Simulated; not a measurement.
### Question
Each is relaxed and computed with DFT-PBEsol with PAW potentials. Which is the only metal?
A) AlGaAs2, P-4m2 (Ga on 1a, As on 2g, Al on 1c)
B) AlBN2, chalcopyrite
C) Al3BC3, P6_3cm (Pearson symbol hP42)
D) BAs, CsCl type

### Answer
D, BAs, CsCl type. BAs: metal; Al3BC3: gap 1.64 eV (indirect); AlBN2: gap 2.69 eV (direct); AlGaAs2: gap 1.01 eV (direct). Typed or built starts, not in the databases checked: BAs, CsCl type; AlBN2, chalcopyrite; AlGaAs2, P-4m2 (Ga on 1a, As on 2g, Al on 1c). Not the usual ambient phase: BAs, CsCl type. Standing as an ambient phase not checked: Al3BC3, P6_3cm (Pearson symbol hP42). Unstable at this level: BAs, CsCl type. All cells were relaxed under the symmetry of their starts (and spin orders); stability against distortions was not tested throughout. Spin–orbit coupling is left out wherever it is not named.

Potentials: the earlier of the program's two PAW sets. The files were generated under PBE; for other functionals the program regenerates the frozen cores, and for LDA and PBEsol the local potential too.
